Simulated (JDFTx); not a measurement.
```json
{
 "surface": "AlAu2(101), Al outermost, slab composition Al3Au4",
 "bulk": "AlAu2, I4/mmm, lattice of mp-1018179 (not re-optimised)",
 "slab": "7 atoms in 7 planes, 1x1, 6.0 Å between the outermost planes",
 "in-plane cell": "3.343 × 4.994 Å, 15.73 Å²",
 "cell_height": "22.3 Å",
 "sampling": "8×8×1 k mesh, Fermi smearing 0.01 Ha, no spin polarisation"
}
```

Whether this polymorph is the ambient one wasn't checked.

Profiles through the double layer of this slab, charged, in CANDLE, water, 1 M NaF; PBE, GBRV ultrasoft potentials, plane waves to 20/100 Ha, JDFTx (a modified build). z is the height above the outermost atoms, φ the plane-averaged electrostatic potential energy of an electron (zero in the bulk liquid), ρ_b the bound charge of solvent and ions, s the cavity shape function (0 in the solid, 1 in the liquid).

```json
[
 {"z (Å)": "0.96", "n (e/Å³)": "0.0540", "s": "0.00", "φ (eV)": "-1.647", "ρ_b (10⁻³ e/Å³)": "-0.19"},
 {"z (Å)": "1.42", "n (e/Å³)": "0.0215", "s": "0.00", "φ (eV)": "-0.756", "ρ_b (10⁻³ e/Å³)": "-2.19"},
 {"z (Å)": "1.89", "n (e/Å³)": "0.0070", "s": "0.04", "φ (eV)": "-0.157", "ρ_b (10⁻³ e/Å³)": "-4.64"},
 {"z (Å)": "2.35", "n (e/Å³)": "0.0021", "s": "0.19", "φ (eV)": "-0.040", "ρ_b (10⁻³ e/Å³)": "-0.37"},
 {"z (Å)": "2.81", "n (e/Å³)": "0.0006", "s": "0.47", "φ (eV)": "-0.025", "ρ_b (10⁻³ e/Å³)": "0.40"},
 {"z (Å)": "3.28", "n (e/Å³)": "0.0002", "s": "0.75", "φ (eV)": "-0.019", "ρ_b (10⁻³ e/Å³)": "0.14"},
 {"z (Å)": "3.74", "n (e/Å³)": "0.0001", "s": "0.95", "φ (eV)": "-0.016", "ρ_b (10⁻³ e/Å³)": "0.04"},
 {"z (Å)": "4.21", "n (e/Å³)": "0.0000", "s": "1.00", "φ (eV)": "-0.014", "ρ_b (10⁻³ e/Å³)": "0.01"},
 {"z (Å)": "4.67", "n (e/Å³)": "0.0000", "s": "1.00", "φ (eV)": "-0.012", "ρ_b (10⁻³ e/Å³)": "0.00"},
 {"z (Å)": "5.14", "n (e/Å³)": "0.0000", "s": "1.00", "φ (eV)": "-0.010", "ρ_b (10⁻³ e/Å³)": "0.00"},
 {"z (Å)": "5.60", "n (e/Å³)": "0.0000", "s": "1.00", "φ (eV)": "-0.009", "ρ_b (10⁻³ e/Å³)": "0.00"},
 {"z (Å)": "6.07", "n (e/Å³)": "0.0000", "s": "1.00", "φ (eV)": "-0.007", "ρ_b (10⁻³ e/Å³)": "0.00"},
 {"z (Å)": "6.53", "n (e/Å³)": "0.0000", "s": "1.00", "φ (eV)": "-0.006", "ρ_b (10⁻³ e/Å³)": "0.00"},
 {"z (Å)": "7.00", "n (e/Å³)": "0.0000", "s": "1.00", "φ (eV)": "-0.005", "ρ_b (10⁻³ e/Å³)": "0.00"},
 {"z (Å)": "7.46", "n (e/Å³)": "0.0000", "s": "1.00", "φ (eV)": "-0.005", "ρ_b (10⁻³ e/Å³)": "0.00"},
 {"z (Å)": "7.92", "n (e/Å³)": "0.0000", "s": "1.00", "φ (eV)": "-0.004", "ρ_b (10⁻³ e/Å³)": "0.00"}
]
```

Q: Is the electrode positively or negatively charged, and roughly by how much?

A: Positively: σ = 5.1 μC/cm² per face. The liquid's bound charge is of the opposite sign overall, and far from the surface φ decays with the screening length (3.0 Å).
